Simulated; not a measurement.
SnTe in space group R3m (No. 160; Sn on 3a, Te on 3a) at seven volumes, PBE in a plane-wave PAW code, shape and atoms relaxed at each. One row is withheld.

```json
[
 {"V (Å³/atom)": "30.252", "P (GPa)": "4.12", "gap on the k-mesh (eV)": "0.19"},
 {"V (Å³/atom)": "31.250", "P (GPa)": "2.37", "gap on the k-mesh (eV)": "0.11"},
 {"V (Å³/atom)": "32.247", "P (GPa)": "1.10", "gap on the k-mesh (eV)": "0.18"},
 {"V (Å³/atom)": "33.244", "P (GPa)": "0.00", "gap on the k-mesh (eV)": "0.26"},
 {"V (Å³/atom)": "34.242", "P (GPa)": "-0.82", "gap on the k-mesh (eV)": "0.37"},
 {"V (Å³/atom)": "35.239", "P (GPa)": "?", "gap on the k-mesh (eV)": "?"},
 {"V (Å³/atom)": "36.236", "P (GPa)": "-1.75", "gap on the k-mesh (eV)": "0.56"}
]
```

Task: Fit the shown pressures and predict the withheld one.

Result: P = (3/2)B₀(x^(7/2) − x^(5/2))[1 + (3/4)(B′ − 4)(x − 1)] with x = (V₀/V)^(2/3). Least squares on the six rows gives V₀ = 33.254 Å³/atom, B₀ = 29.8 GPa, B′ = 8.30. At V = 35.239, x = 0.9621 and P = -1.35 GPa. The run itself gave -1.38 GPa.

Task: Do the same for the gap.

Result: A parabola in y = ln(V/V₀) gives E_g = 0.25 + (2.4)y + (15)y² eV; at y = 0.0580 that is 0.45 eV. The run gave 0.47 eV. The parabola smooths over the dip of the gap at 31.250 Å³/atom. On compression the rhombohedral distortion fades, and at the smallest volume the relaxed cell is all but rock salt, so neither fit describes one unchanged structure. The gaps are read on an 8×8×8 mesh, and the true minimum between its points can be smaller.

The starting cell was made by filling the α-GeTe structure type with these elements. SnTe is known to take this ferroelectric distortion of rock salt at low temperature. It is not the phase usual at ambient conditions (space group No. 225). Symmetry was held in the PBE relaxation; its stability against distortions is not shown here. Spin–orbit coupling is left out wherever it is not named.

Potentials: the later of the program's two PAW sets.
